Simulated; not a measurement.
**NdAlO3 under compression: one row to predict**

The cell was found by a structure search, and a cell as deposited in COD relaxes into it.

All numbers below come from an electronic-structure code, DFT PBE, scalar-relativistic, plane waves, PAW, and for the lanthanide a 4f-in-core norm-conserving potential. Plane waves to 660 eV, a 6×6×6 mesh through Γ for the 10-atom cell and 0.02 eV Gaussian smearing; no spin polarisation.

```cif
data_structure
_symmetry_space_group_name_H-M 'P 1'
_symmetry_Int_Tables_number 1
_cell_length_a 5.3338
_cell_length_b 5.3338
_cell_length_c 5.3338
_cell_angle_alpha 60.596
_cell_angle_beta 60.596
_cell_angle_gamma 60.596
_cell_volume 108.74
loop_
_atom_site_label
_atom_site_type_symbol
_atom_site_fract_x
_atom_site_fract_y
_atom_site_fract_z
_atom_site_occupancy
Nd1 Nd 0.25000 0.25000 0.25000 1
Nd2 Nd 0.75000 0.75000 0.75000 1
Al1 Al 0.00000 0.00000 0.00000 1
Al2 Al 0.50000 0.50000 0.50000 1
O1 O 0.75000 0.19505 0.30495 1
O2 O 0.69505 0.25000 0.80495 1
O3 O 0.80495 0.69505 0.25000 1
O4 O 0.19505 0.30495 0.75000 1
O5 O 0.30495 0.75000 0.19505 1
O6 O 0.25000 0.80495 0.69505 1
```

The cell was set to several volumes, with shape and atoms relaxed at each where symmetry leaves them free. Pressure is positive in compression, and energies count from the lowest row.

```
row  V (Å³/atom)  P (GPa)  ΔE (meV/atom)  gap on mesh (eV)
  1        9.570    31.10          113.1              4.25
  2        9.896    21.36           60.0              4.32
  3       10.222        ?              ?                 ?
  4       10.548     6.03            6.0              4.41
  5       10.874    -0.01            0.0              4.43
  6       11.201    -5.12            5.4              4.46
  7       11.527    -9.51           20.4              4.46
  8       11.962   -14.34           53.0              4.48
```

Problem. Find B = −V·ΔP/ΔV from rows 4 and 6 and from rows 1 and 2, and from the two its slope B′ and its value B0 at zero pressure.

Solution. Rows 4 and 6 give −(10.548 + 11.201)/2 × (-5.12 − (6.03))/(11.201 − 10.548) = 185.7 GPa at a mean pressure of 0.46 GPa. Rows 1 and 2 give −(9.570 + 9.896)/2 × (21.36 − (31.10))/(9.896 − 9.570) = 290.8 GPa at a mean pressure of 26.23 GPa. So B′ = (290.8 − 185.7)/(26.23 − (0.46)) = 4.08 and B0 = 185.7 − 4.08 × (0.46) = 183.8 GPa. A third-order Birch–Murnaghan fit to all the energies gives B0 = 184.8 GPa and B′ = 4.3.

Problem. Estimate the pressure and energy of row 3.

Solution. From row 5, V0 = 10.874 × (1 + (-0.01)/183.8) = 10.873 Å³/atom. Murnaghan's form P = (B0/B′)·[(V0/V)^B′ − 1] gives (183.8/4.08) × [(10.873/10.222)^4.08 − 1] = 12.91 GPa; the computed pressure is 13.08 GPa, so the estimate is off by -0.17 GPa. The work of compression from row 4, with the mean of the two pressures, gives ΔE = 6.0 + (12.91 + 6.03)/2 × (10.548 − 10.222)/160.2 × 1000 = 25.3 meV/atom (1 eV/Å³ = 160.2 GPa); the computed value is 25.2 meV/atom.

Problem. Fit the gap against pressure through the other rows and estimate it at the computed pressure of row 3.

Solution. Over the 7 rows the mean pressure is 4.2157 GPa and the mean gap is 4.401 eV. The sums of products of deviations are S_xx = 1658 and S_xy = -8.381, so the slope is -8.381/1658 = -0.005055 (r = -0.99, rms misfit 0.01 eV). At 13.08 GPa the line gives 4.401 + (-0.005055) × (13.08 − 4.2157) = 4.36 eV. The computed value is 4.37 eV, so the line is off by -0.01 eV, less than the largest miss among the fitted rows (0.02 eV).

Kohn–Sham gaps at this level usually fall short of measured ones. All volumes keep the k mesh of the relaxed cell. A later test with randomly moved atoms came back to the same energy, though modes that don't fit the test's cell weren't probed.

The lanthanide is trivalent by construction, without f bands, f moments or other valences.

Wall-clock times with 10 atoms in the input, where recorded: PBE fixed-volume relaxation (7 runs), 63 to 88 s each; PBE cell relaxation (4 runs), 29 s to 1.8 min each. They ran on one thread of Arm Neoverse V1. Launch command: `dft run input.yaml --threads 1 --pin off --max-ram 2816MiB --backend cpu --events-out ev --progress --plain --runs-dir out`. The times give a sense of scale, and aren't a controlled comparison. The hosts were shared, so the times are rough. The program was a development build.
